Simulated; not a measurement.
A distorted cell of Cu3N (ReO3 type, space group Pm-3m):

```
Cu3N
1.0
    3.78721     0.00000     0.00000
    0.00000     3.78721     0.00000
    0.00000     0.00000     3.78721
N Cu
1 3
Direct
  0.00000   0.00000   0.00000
  0.42607   0.00000   0.92607
  0.00000   0.00000   0.50000
  0.00000   0.50000   0.00000
```

Computed with r2SCAN (plane waves to 500 eV, PAW, scalar-relativistic). k mesh 7×7×7 (Γ-centred), Fermi-Dirac smearing 0.05 eV. Energies are smeared free energies. Stress and pressure are positive under compression. Cu3N is run without spin polarisation. Cu3N was relaxed with its symmetry unable to fall.

Predict the force on every atom, in eV/Å.


| atom | Fx | Fy | Fz |
|---|---|---|---|
| N1 | -6.222 | 0.000 | 0.524 |
| Cu2 | 7.587 | 0.000 | 0.328 |
| Cu3 | -0.909 | 0.000 | -0.899 |
| Cu4 | -0.456 | 0.000 | 0.047 |

Give the stress tensor in GPa and the pressure.


```
   22.1      0.0     -1.8
    0.0      1.8      0.0
   -1.8      0.0      4.1
```
The pressure, a third of the trace, is 9.4 GPa.

In it atom 2 sits (-0.280, 0.000, -0.280) Å away from its relaxed site. What is its energy relative to the relaxed cell?

1018 meV/cell.

(For displaced atoms, the force is minus the slope of the energy, and its curvature is a force constant, which sets phonon frequencies.)
